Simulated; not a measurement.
# TiGa2S4: a first pass over candidate cells

Computed with DFT PBE, scalar-relativistic, plane waves, PAW. The screen uses 420 eV, coarse Γ-centred meshes (up to 0.6 Å⁻¹ on the start cell), Gaussian smearing of 0.15 eV, tolerances of 0.08 eV/Å and 0.8 GPa and 16 steps at most, with the symmetry of each start kept. Magnetic atoms start with parallel moments. Energies are free energies per atom, good to about 0.1 eV/atom between metallic cells, end volumes are rough, and groups of ends are read at 0.1 Å.

The candidates are structure types from databases with the species swapped, cells proposed by chemical analogy and random cells on Wyckoff sites, with guessed sizes. Not shown: 3 further candidates, unfinished, in doubt or set aside.

```
 #                    made from                               sites  V start (Å³/atom)
 1        random sites (P6/mmm)                  Ti 1a; Ga 2e; S 4h               20.6
 2        random sites (P6/mmm)                  Ti 1b; Ga 2c; S 4h               20.1
 3        random sites (P6/mmm)              Ti 1b; Ga 2c; S 3g, 1a               20.0
 4        random sites (P6/mmm)              Ti 1a; Ga 2c; S 2e, 2e               25.3
 5  proposed by analogy (P-3m1)              Ti 1a; Ga 2d; S 2d, 2d               19.9
 6        random sites (I4/mmm)                  Ti 2b; Ga 4c; S 8i               20.8
 7        BaNi2P4 cell (I4/mmm)                  Ti 2a; Ga 4d; S 8j               18.7
 8          random sites (P4mm)      Ti 1b; Ga 1a, 1b; S 1b, 2c, 1b               25.4
 9  proposed by analogy (Fd-3m)                Ti 8a; Ga 16d; S 32e               19.2
10        random sites (P4/mmm)                  Ti 1b; Ga 2h; S 4o               24.9
11          random sites (Cmmm)              Ti 2d; Ga 2b, 2c; S 8o               21.7
12        random sites (I4/mmm)                  Ti 2b; Ga 4e; S 8f               20.8
13          random sites (Cmmm)          Ti 2a; Ga 4e; S 2c, 4k, 2d               21.9
14          random sites (P4mm)              Ti 1a; Ga 2c; S 2c, 2c               23.6
15   proposed by analogy (P3m1)  Ti 1a; Ga 1b, 1b; S 1a, 1a, 1c, 1b               20.2
16        random sites (P4/mmm)                  Ti 1c; Ga 2e; S 4m               21.6
17        Nd2ZnSb4 cell (P-4m2)          Ti 1c; Ga 2g; S 2g, 1b, 1a               21.1
```

**Question.** Rank the ends, and say which starts fall together.

**Answer.** The lowest end has space group P3m1 (No. 156) and 22.7 Å³/atom; only candidate 15 reaches it. The lowest start before relaxing, candidate 15, is that one. 1 other end lies within 0.1 eV/atom of it, so the top isn't resolved yet.

```
 #  E start (eV/atom)  E end (eV/atom)  end group  V end (Å³/atom)       finished  same end as
15               0.03             0.00       P3m1             22.7            yes            -
 5               0.06             0.03      P-3m1             21.5            yes            -
 9               0.22             0.18      Fd-3m             20.0            yes            -
17               0.64             0.48      P-4m2             19.7            yes            -
11               1.35             0.57       Cmmm             31.5            yes            -
 8               3.31             0.57       P4mm             28.8  stopped early            -
 3               1.49             0.71     P6/mmm             18.3            yes            -
14               1.46             0.73       P4mm             20.6  stopped early            -
12               1.03             0.93     I4/mmm             22.8            yes            -
 4               3.98             0.98     P6/mmm             32.0            yes            -
 1               1.41             1.01     P6/mmm             19.5            yes            -
 7               1.66             1.03     I4/mmm             27.1            yes            -
 2               1.32             1.04     P6/mmm             19.3            yes            -
 6               1.82             1.13     I4/mmm             23.8            yes            -
13               2.01             1.16       Cmmm             29.1            yes            -
10               7.97             1.41     P4/mmm             41.0            yes            -
16               6.65             1.91     P4/mmm             26.0  stopped early            -
```

Energies count from the lowest end; groups are read at 0.1 Å. Cells stopped early, at the step cap or the time limit, are upper bounds. Ends are matched loosely, so a merged end can be a slightly distorted copy, and ends listed apart can be strained forms of one structure.

Weakly bound directions are ill-defined at this level, which has no dispersion term (P3m1, P-3m1), and this can change margins and order among such cells. The starting moments died out in most of the four lowest ends; another start or a finer mesh might hold them. The runs shown took about 76 CPU minutes on AMD EPYC (Zen 3), a shared host. Some types were kept out of the candidates beforehand, so the set may lack a known form.
